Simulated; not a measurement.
VO₂ (rutile, P4_2/mnm), the unnamed program at the PBE level (PAW), all energies at zero smearing, with the estimated change up to a 700 eV cutoff added, with one set of potentials and settings (totals compare only within such a set). Cell of 6 atoms (2 V, 4 O): -8098.804 eV.

```json
[
 {"element": "V", "reference phase": "Im-3m, 1 atoms in the cell", "E (eV/atom)": "-2912.4171"},
 {"element": "O", "reference phase": "C2/m, 4 atoms in the cell, spin-polarised", "E (eV/atom)": "-565.0042"}
]
```

Formation energy per atom, worked out: (-8098.804 − 2×(-2912.4171) − 4×(-565.0042))/6 = -2.325 eV/atom (-224 kJ per mol of atoms), at 0 K, without zero-point energy or fitted corrections.

This is a known high-temperature phase of the composition, computed here at zero pressure and temperature. The cell was relaxed with PBE under the symmetry of its start; its stability against distortions is not shown here. The final state is ferromagnetic, chosen from 5 collinear starts compared on coarse meshes (ties went to the first, and starts can fall back to one state), not a proven ground state. No Hubbard U is applied. The references are the lowest solids computed at this level, not always the standard phases (solids in place of the gases).

Potentials: the earlier of the program's two PAW sets.
